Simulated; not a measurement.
TaAg (Pmma) was relaxed and computed twice (plane waves, PAW), once with PBEsol and once with r²SCAN.

|  | run 1 | run 2 |
|---|---|---|
| cell | a = 4.7089 Å, b = 2.7507 Å, c = 5.2201 Å, α = β = γ = 90.00° | a = 4.7364 Å, b = 2.7673 Å, c = 5.2810 Å, α = 90.00°, β = 90.00°, γ = 90.00° |
| ΔH_f (eV/atom) | 0.33 | 0.41 |
| B₀ by P(V) fit (GPa) | 175 | 163 |

Q: Which run used which functional?

A: Run 1 is PBEsol, run 2 is r²SCAN.

Typed or built starts, not in the databases checked: TaAg, Pmma (Ag on 2e, Ta on 2f). All cells were relaxed under the symmetry of their starts (and spin orders); stability against distortions was not tested throughout. Named crystals with no word on spin ran without spin polarisation. Scalar-relativistic: spin–orbit coupling is off unless named, which matters more the heavier the elements.

Potentials: the earlier of the program's two PAW sets. The files were generated under PBE; for other functionals the program regenerates the frozen cores, and for LDA and PBEsol the local potential too.

The program is a plane-wave DFT code.

Formation energies count from the lowest solids of the elements computed at the same level, not from gases.
